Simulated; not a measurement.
SiGe (wurtzite, P6_3mc) at seven volumes, plane-wave PAW PBEsol, shape and atoms relaxed at each. One row is withheld.

```csv
V (Å³/atom),P (GPa),gap on the k-mesh (eV)
19.315,9.44,0.17
19.951,5.77,0.24
20.588,?,?
21.225,0.00,0.35
21.862,-2.24,0.31
22.498,-4.14,0.24
23.135,-5.74,0.16
```

Q: Fit the shown pressures and predict the withheld one.

A: P = (3/2)B₀(x^(7/2) − x^(5/2))[1 + (3/4)(B′ − 4)(x − 1)] with x = (V₀/V)^(2/3). Least squares on the six rows gives V₀ = 21.225 Å³/atom, B₀ = 80.9 GPa, B′ = 4.50. At V = 20.588, x = 1.0205 and P = 2.64 GPa. The run itself gave 2.65 GPa.

Q: Do the same for the gap.

A: A parabola in y = ln(V/V₀) gives E_g = 0.33 + (-0.2)y + (-22)y² eV; at y = -0.0305 that is 0.32 eV. The run gave 0.30 eV. The shown gaps rise almost linearly up to V₀ and fall beyond it, which points to a switch of the conduction-band minimum from one k-point to another. A parabola rounds off such a kink, so it is only a rough guide here.

The first step of the workflow began from a Materials Project structure, measured or hypothetical; the Crystallography Open Database copy checked does not list it. Whether it is the stable phase at ambient conditions was not checked. Symmetry was held in the PBEsol relaxation; of distortions, only those at the zone centre were tested. Spin–orbit coupling is left out wherever it is not named.

Potentials: the later of the program's two PAW sets.
